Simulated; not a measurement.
The relaxed structure here is a generated cell of Si2Mo: the first start was made by placing the elements on the sites of a structure type, and the end was not matched to a known phase here, so it may be hypothetical. Known forms of Si2Mo include space group No. 139.

A relaxed structure of Si$_{2}$Mo. Space group I4/mcm (No. 140), AFLOW prototype A2B_tI12_140_h_a (C16, as in Al2Cu). These are PBE (plane waves to 420 eV, PAW, scalar-relativistic) values and carry that method's errors.

```cif
data_Mo4Si8
_chemical_formula_sum 'Si8 Mo4'
_space_group_name_H-M_alt 'I4/mcm'
_space_group_IT_number 140
_space_group_name_Hall '-I 4 2c'
_cell_length_a 5.99565
_cell_length_b 5.99565
_cell_length_c 5.14870
_cell_angle_alpha 90.000
_cell_angle_beta 90.000
_cell_angle_gamma 90.000
loop_
_atom_site_label
_atom_site_type_symbol
_atom_site_symmetry_multiplicity
_atom_site_Wyckoff_symbol
_atom_site_fract_x
_atom_site_fract_y
_atom_site_fract_z
_atom_site_occupancy
Si1 Si 8 h 0.35836 0.14164 0.00000 1
Mo1 Mo 4 a 0.00000 0.00000 0.25000 1
```
(The calculation used a cell of 6 atoms; values per cell refer to that cell.)

```json
{
 "volume_per_atom": "15.42 Å³",
 "band_gap": "zero (metallic)",
 "Density of states at the Fermi level": "about 0.14 states/eV/atom (0.05 eV Fermi–Dirac broadening, 12×12×12 k-mesh)",
 "shortest_distances": "Si–Si 2.40 Å; Mo–Mo 2.57 Å; Mo–Si 2.64 Å",
 "k-mesh": "12×12×12"
}
```

Band energies at high-symmetry points (eV from the Fermi level; labels of this space group; no spin-orbit coupling), from −5 eV up to 2.2 eV:

| point | energies |
|---|---|
| Γ | -4.24 -3.95 -3.82 -3.14 -3.14 -2.35 -1.89 -1.33 -1.33 -0.11 0.55 0.59 |
| X | -4.98 -3.99 -3.87 -3.69 -3.54 -3.32 -2.48 -1.82 -1.72 -1.13 -0.42 0.46 1.81 |
| M | -4.26 -4.26 -2.23 -2.19 -1.14 -0.62 -0.09 0.92 1.02 1.75 1.75 |
| Z | -4.87 -4.18 -4.18 -2.63 -2.10 -1.11 -0.39 -0.20 0.69 1.25 1.49 1.49 |
| Z0 | -4.87 -4.18 -4.18 -2.63 -2.10 -1.11 -0.39 -0.20 0.69 1.25 1.49 1.49 |
| P | -3.31 -3.31 -2.55 -2.55 -2.54 -2.54 -1.57 -1.57 -0.52 -0.52 -0.15 -0.15 |
| N | -4.86 -4.86 -2.72 -2.72 -1.96 -1.96 -1.30 -1.30 -0.59 -0.59 1.02 1.02 1.72 1.72 |

No spin polarisation in the result.

The run could not lose the symmetry of its start: the end is stationary, and may be a saddle point rather than a minimum.
